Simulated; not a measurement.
Consider the following.

Ni:
```cif
data_Ni2
_chemical_formula_sum 'Ni2'
_space_group_name_H-M_alt 'P 1'
_space_group_IT_number 1
_cell_length_a 3.54012
_cell_length_b 3.54012
_cell_length_c 3.54012
_cell_angle_alpha 60.000
_cell_angle_beta 60.000
_cell_angle_gamma 60.000
loop_
_space_group_symop_operation_xyz
  'x, y, z'
loop_
_atom_site_label
_atom_site_type_symbol
_atom_site_fract_x
_atom_site_fract_y
_atom_site_fract_z
_atom_site_occupancy
Ni1 Ni 0.00000 0.00000 0.00000 1
Ni2 Ni 0.25000 0.25000 0.25000 1
```
The run is spin-polarised.

This is the PBEsol-relaxed structure.

Problem. All from the unnamed program at the PBEsol level (PAW), unless another level is named. Estimate the magnetic order.

Solution. ferromagnetic.

Space group Fd-3m (diamond). The start of the workflow was typed in or built on a structure type; neither database checked (COD, Materials Project) lists it. It is not the phase usual at ambient conditions (space group No. 225). The cell was relaxed with PBEsol under the symmetry of its start. At this level the phase is mechanically unstable. Magnetic state: ferromagnetic, chosen from 4 collinear starts compared on coarse meshes (ties went to the first, and starts can fall back to one state), not a proven ground state.

Potentials: the later of the program's two PAW sets.
